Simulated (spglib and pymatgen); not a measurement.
# RbAlF₄ in P4/mmm

Space group P4/mmm (No. 123); a = b = 3.6466 Å, c = 6.2733 Å, α = β = γ = 90.00°

| atom | site | symmetry | x | y | z |
|---|---|---|---|---|---|
| Rb | 1a | 4/mmm | 0.0000 | 0.0000 | 0.0000 |
| Al | 1d | 4/mmm | 0.5000 | 0.5000 | 0.5000 |
| F | 2h | 4mm | 0.5000 | 0.5000 | 0.2184 |
| F | 2e | mmm. | 0.0000 | 0.5000 | 0.5000 |

The cell is strained by +2 % along [010]; perpendicular directions and fractional coordinates are kept.

Q: Which space group has the crystal after this change?

A: Orthorhombic, point group mmm (order 8, from 16), Pearson symbol oP6. Sites in one of the equivalent settings:

Space group Pmmm (No. 47); a = 3.647 Å, b = 3.720 Å, c = 6.273 Å, α = β = γ = 90.00°

| atom | site | symmetry | x | y | z |
|---|---|---|---|---|---|
| Rb | 1a | mmm | 0.0000 | 0.0000 | 0.0000 |
| Al | 1h | mmm | 0.5000 | 0.5000 | 0.5000 |
| F | 2t | mm2 | 0.5000 | 0.5000 | 0.2184 |
| F | 1d | mmm | 0.5000 | 0.0000 | 0.5000 |
| F | 1g | mmm | 0.0000 | 0.5000 | 0.5000 |

Coordinates from mp-5479 of the Materials Project (computed, not measured). (spglib and pymatgen; tolerance 0.01 Å.)
